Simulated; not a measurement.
FeSi$_{2}$ in space group P6/mmm (No. 191; Fe on 1a, Si on 2d) at seven volumes, plane-wave PAW PBE, shape and atoms relaxed at each. One row is withheld.

```tsv
V (Å³/atom)	P (GPa)
11.881	14.54
12.273	8.75
12.665	3.96
13.056	0.00
13.448	?
13.840	-6.14
14.232	-8.62
```

Problem. Fit the shown pressures and predict the withheld one.

Solution. P = (3/2)B₀(x^(7/2) − x^(5/2))[1 + (3/4)(B′ − 4)(x − 1)] with x = (V₀/V)^(2/3). Least squares on the six rows gives V₀ = 13.054 Å³/atom, B₀ = 122 GPa, B′ = 4.88. At V = 13.448, x = 0.9804 and P = -3.37 GPa. The run itself gave -3.27 GPa.

A made-up cell: these elements were put on the sites of a structure type; neither database checked (COD, Materials Project) lists it. COD files the formula under space group No. 64, 123, so this cell is another polymorph or a model. Whether it is the stable phase at ambient conditions was not checked. The cell was relaxed with PBE under the symmetry of its start; whether a distortion lowers the energy is not shown. The final state is ferromagnetic, chosen from 5 collinear starts compared on coarse meshes (ties went to the first, and starts can fall back to one state), not a proven ground state.

Potentials: the later of the program's two PAW sets.
